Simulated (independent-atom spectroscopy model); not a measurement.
Nb₂AsC: microprobe k-ratios

Material: Nb₂AsC, density 7.777 g/cm³ (from a DFT-relaxed cell). k-ratios are calculated against notional pure-element standards by Monte Carlo with 8000 tracks; absorption is included, secondary fluorescence is not, and H to Be give no line. Absorption of lines under 1 keV comes from tables that are poor there, so their k-ratios are uncertain by tens of per cent; lines near an edge of the matrix are ill-defined too.

Input settings:

```yaml
task: "epma"
elements: ["Nb", "As", "C"]
counts: [2, 1, 1]
density: 7.777   # g/cm^3
beam_energy: 20.0   # keV
take_off_angle: 40   # deg
```

Beam 20 keV at normal incidence, take-off angle 40°.

| line | mass share (%) | k-ratio | k / mass fraction | escaping fraction | mean depth (nm) |
| --- | --- | --- | --- | --- | --- |
| Nb Lα | 68.1 | 0.565 | 0.83 | 0.64 | 360 |
| As Lα | 27.5 | 0.200 | 0.73 | 0.45 | 370 |
| C Kα | 4.4 | 0.00606 | 0.14 | 0.03 | 400 |

Run: 1.1 s of CPU time on 1 thread of Intel(R) Xeon(R) Processor @ 2.60GHz (shared host), peak memory 0.87 GiB. The time includes the standards where they had not yet been cached.
